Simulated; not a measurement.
Ga3Ni2:
```cif
data_Ga3Ni2
_chemical_formula_sum 'Ga3 Ni2'
_space_group_name_H-M_alt 'P-3m1'
_space_group_IT_number 164
_space_group_name_Hall '-P 3 2"'
_cell_length_a 4.07679
_cell_length_b 4.07679
_cell_length_c 4.91690
_cell_angle_alpha 90.000
_cell_angle_beta 90.000
_cell_angle_gamma 120.000
loop_
_atom_site_label
_atom_site_type_symbol
_atom_site_symmetry_multiplicity
_atom_site_Wyckoff_symbol
_atom_site_fract_x
_atom_site_fract_y
_atom_site_fract_z
_atom_site_occupancy
Ga1 Ga 2 d 0.66667 0.33333 0.36022 1
Ga2 Ga 1 a 0.00000 0.00000 0.00000 1
Ni1 Ni 2 d 0.33333 0.66667 0.14133 1
```

Relaxed with PBE.

**Question.** Which orbitals make up the states near the Fermi level in plane-wave PAW PBE?

**Answer.** Within 0.5 eV of the Fermi level: Ni 3d 47 %, Ga 4p 38 %, Ga 4s 8 %. Projections are on Löwdin-orthogonalised atomic valence shells; empty p or d shells of many metals are not among them.

**Question.** Tabulate the density of states.

**Answer.** States/eV per cell of 5 atoms, in 0.25 eV bins, energy from the Fermi level.

```
E (eV)  total  Ni 3d  Ga 4p  Ga 4s
------  -----  -----  -----  -----
-7.85    1.01   0.03   0.37   0.50
-7.60    1.13   0.05   0.40   0.59
-7.35    1.41   0.07   0.45   0.78
-7.10    1.43   0.10   0.44   0.80
-6.85    1.25   0.11   0.38   0.69
-6.60    1.09   0.12   0.36   0.55
-6.35    1.27   0.16   0.42   0.63
-6.10    1.23   0.20   0.39   0.59
-5.85    1.20   0.25   0.37   0.53
-5.60    1.33   0.32   0.45   0.50
-5.35    1.62   0.45   0.54   0.54
-5.10    1.43   0.42   0.52   0.40
-4.85    1.25   0.37   0.51   0.28
-4.60    1.22   0.37   0.52   0.23
-4.35    1.30   0.42   0.58   0.19
-4.10    1.54   0.53   0.70   0.17
-3.85    2.06   0.82   0.91   0.18
-3.60    3.83   2.12   1.33   0.20
-3.35    5.25   3.28   1.61   0.16
-3.10    3.49   2.25   1.04   0.10
-2.85    6.16   4.56   1.33   0.11
-2.60    5.62   4.67   0.81   0.04
-2.35    9.97   8.36   1.28   0.12
-2.10    8.00   6.72   1.10   0.06
-1.85    6.84   6.02   0.67   0.04
-1.60   15.82  14.79   0.75   0.06
-1.35    5.43   4.69   0.52   0.04
-1.10    4.48   3.34   0.85   0.11
-0.85    4.52   2.99   1.16   0.17
-0.60    2.59   1.51   0.81   0.15
-0.35    1.82   0.92   0.66   0.13
-0.10    1.46   0.69   0.56   0.12
0.15     1.39   0.65   0.55   0.12
0.40     1.27   0.53   0.54   0.13
0.65     1.14   0.42   0.51   0.14
0.90     1.12   0.37   0.52   0.17
1.15     1.75   0.57   0.71   0.39
1.40     2.39   0.70   0.99   0.57
1.65     1.44   0.36   0.59   0.37
1.90     1.50   0.34   0.62   0.42
2.15     1.93   0.39   0.84   0.52
2.40     1.98   0.35   0.90   0.53
2.65     1.65   0.26   0.75   0.46
2.90     1.72   0.25   0.79   0.47
3.15     1.87   0.24   0.89   0.48
3.40     1.98   0.22   0.94   0.43
3.65     1.89   0.19   0.92   0.39
3.90     2.06   0.18   0.99   0.37
4.15     1.94   0.16   0.97   0.32
4.40     1.96   0.14   0.96   0.30
4.65     2.00   0.13   1.00   0.29
```

The first step of the workflow began from a Materials Project structure, measured or hypothetical; the Crystallography Open Database files this formula in space group No. 164, but the cells were not matched. Whether it is the stable phase at ambient conditions was not checked. The PBE relaxation kept the symmetry of its start; its stability against distortions is not shown here. No spin polarisation was allowed. Scalar-relativistic: spin–orbit coupling is off unless named, which matters more the heavier the elements.

Potentials: the earlier of the program's two PAW sets.
